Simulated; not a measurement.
NaCl (anti-NiAs type, P6_3/mmc, Na on the As sites and Cl on the Ni sites) at seven volumes, plane-wave PAW PBEsol, shape and atoms relaxed at each. One row is withheld.

```tsv
V (Å³/atom)	P (GPa)	gap on the k-mesh (eV)
20.475	2.87	4.74
21.150	1.75	4.61
21.825	0.79	4.50
22.500	0.00	4.39
23.175	-0.67	4.29
23.850	?	?
24.525	-1.73	4.12
```

Fit the shown pressures and predict the withheld one.

P = (3/2)B₀(x^(7/2) − x^(5/2))[1 + (3/4)(B′ − 4)(x − 1)] with x = (V₀/V)^(2/3). Least squares on the six rows gives V₀ = 22.499 Å³/atom, B₀ = 24.5 GPa, B′ = 4.63. At V = 23.850, x = 0.9619 and P = -1.25 GPa. The run itself gave -1.25 GPa.

Do the same for the gap.

A parabola in y = ln(V/V₀) gives E_g = 4.39 + (-3.4)y + (3)y² eV; at y = 0.0583 that is 4.20 eV. The run gave 4.20 eV.

The first step of the workflow began from a Materials Project structure, measured or hypothetical; the Crystallography Open Database copy checked does not list it. It is not the phase usual at ambient conditions (space group No. 225). The PBEsol relaxation kept the symmetry of its start; phonons on a q-mesh show no instability.

Potentials: the later of the program's two PAW sets.
